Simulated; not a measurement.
Yb3SnO (anti-perovskite, space group No. 221), r²SCAN in a plane-wave PAW code, all energies at zero smearing, with the estimated change up to a 700 eV cutoff added, with one set of potentials and settings (totals compare only within such a set). Cell of 5 atoms (1 Sn, 1 O, 3 Yb): -48031.021 eV.

```
element                            reference phase  E (eV/atom)
-------  -----------------------------------------  -----------
Sn                      Fd-3m, 2 atoms in the cell   -6038.6401
O        C2/m, 4 atoms in the cell, spin-polarised    -566.0281
Yb                      Fm-3m, 1 atoms in the cell  -13805.8374
```

Formation energy per atom, worked out: (-48031.021 − 1×(-6038.6401) − 1×(-566.0281) − 3×(-13805.8374))/5 = -1.768 eV/atom (-171 kJ per mol of atoms), at 0 K, without zero-point energy or fitted corrections.

Space group Pm-3m (anti-perovskite). The workflow started from an entry of the Crystallography Open Database (COD). Its standing as an ambient phase is unchecked. The r²SCAN relaxation kept the symmetry of its start; its stability against distortions is not shown here. The workflow began spin-polarised and lost its moments. The 4f shell is in the valence. No Hubbard U is applied. The references are the lowest solids computed at this level, not always the standard phases (solids in place of the gases). Spin–orbit coupling is left out wherever it is not named.

Potentials: the later of the program's two PAW sets.
